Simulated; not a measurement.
The relaxed structure here is a generated cell of Ti: the first start was made by placing the elements on the sites of a structure type, and the end was not matched to a known phase here, so it may be hypothetical. Known forms of Ti include space group No. 194.

The end point of a relaxation of Ti. Calculation: r2SCAN (plane waves to 500 eV, PAW, scalar-relativistic).

```xyz
12
Lattice="2.6853 1.5503 9.7301 -2.6853 1.5503 9.7301 0.0000 -3.1007 9.7301" Properties=species:S:1:pos:R:3 pbc="T T T"
Ti    -1.3378     0.7724     6.2237
Ti     0.0000    -1.5447     6.2237
Ti     1.3378     0.7724     6.2237
Ti     1.3378    -0.7724    22.9667
Ti     0.0000     1.5447    22.9667
Ti    -1.3378    -0.7724    22.9667
Ti    -1.3286     0.7671    10.9496
Ti     0.0000    -1.5341    10.9496
Ti     1.3286     0.7671    10.9496
Ti     1.3286    -0.7671    18.2408
Ti     0.0000     1.5341    18.2408
Ti    -1.3286    -0.7671    18.2408
```

Determine the symmetry and give the standard cell with its independent sites.

Space group R-3m, hexagonal axes (No. 166); a = b = 5.3705 Å, c = 29.1904 Å, α = β = 90.00°, γ = 120.00°

| atom | site | symmetry | x | y | z |
|---|---|---|---|---|---|
| Ti | 18h | .m | 0.3345 | 0.1673 | 0.1201 |
| Ti | 18h | .m | 0.1684 | 0.3368 | 0.0418 |

Give the shortest distances between elements (the closest pairs, up to four, under 3.6 Å).

Ti–Ti 2.66 Å.

Volume per atom: 20.25 Å³
Density: 3.92 g/cm³
Band gap: no gap (metallic)
Density of states at the Fermi level: about 1.5 states/eV/atom (0.05 eV Fermi–Dirac broadening, 8×8×8 k-mesh)

The final calculation was run without spin polarisation, so it does not show whether this cell would be magnetic.

The run could not lose the symmetry of its start, so the end can be a saddle point.
